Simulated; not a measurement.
ZrP4Si2:
```xyz
7
Lattice="3.6120 0.0000 0.0000 -1.8060 3.1281 0.0000 0.0000 0.0000 45.0000" Properties=species:S:1:pos:R:3 pbc="T T F"
P      0.0000     2.0854    17.7428
Si     1.8060     1.0427    18.7069
P      1.8060     1.0427    20.9285
Zr     0.0000     0.0000    22.5000
P      0.0000     2.0854    24.0715
Si     0.0000     2.0854    26.2931
P      1.8060     1.0427    27.2572
```
Free-standing layer in the xy plane with vacuum along z and no interaction between images.

Relaxed with PBE.

### Question
Tabulate the total density of states from plane-wave PAW PBE.

### Answer
States/eV per cell of 7 atoms, means over 0.25 eV bins, energy of the bin centre from the Fermi level.

```
E (eV)  total
------  -----
-7.85    3.34
-7.60    2.30
-7.35    1.47
-7.10    1.18
-6.85    1.04
-6.60    1.11
-6.35    2.58
-6.10    0.56
-5.85    0.39
-5.60    0.52
-5.35    1.50
-5.10    1.57
-4.85    4.09
-4.60    2.13
-4.35    4.49
-4.10    4.97
-3.85    5.81
-3.60    3.84
-3.35    4.97
-3.10    3.60
-2.85    3.42
-2.60    4.01
-2.35    3.68
-2.10    6.00
-1.85    8.77
-1.60    5.05
-1.35    6.43
-1.10    1.52
-0.85    1.23
-0.60    1.34
-0.35    1.49
-0.10    1.35
0.15     1.48
0.40     1.72
0.65     3.00
0.90     0.86
1.15     1.40
1.40     1.91
1.65     5.08
1.90     5.12
2.15     3.85
2.40     4.73
2.65     4.85
2.90     5.23
3.15     5.19
3.40     6.72
3.65     6.56
3.90     4.89
4.15     3.38
4.40     4.80
4.65     4.53
```

Space group P-3m1 (MA2Z4 (octahedral core, outer Z over the far inner Z)-type). The layer was typed in or built on a layer type; whether it exists free-standing was not checked. The PBE relaxation kept the symmetry of its start; whether a distortion lowers the energy is not shown. No spin polarisation was allowed. Scalar-relativistic: spin–orbit coupling is off unless named, which matters more the heavier the elements.

Potentials: the later of the program's two PAW sets.
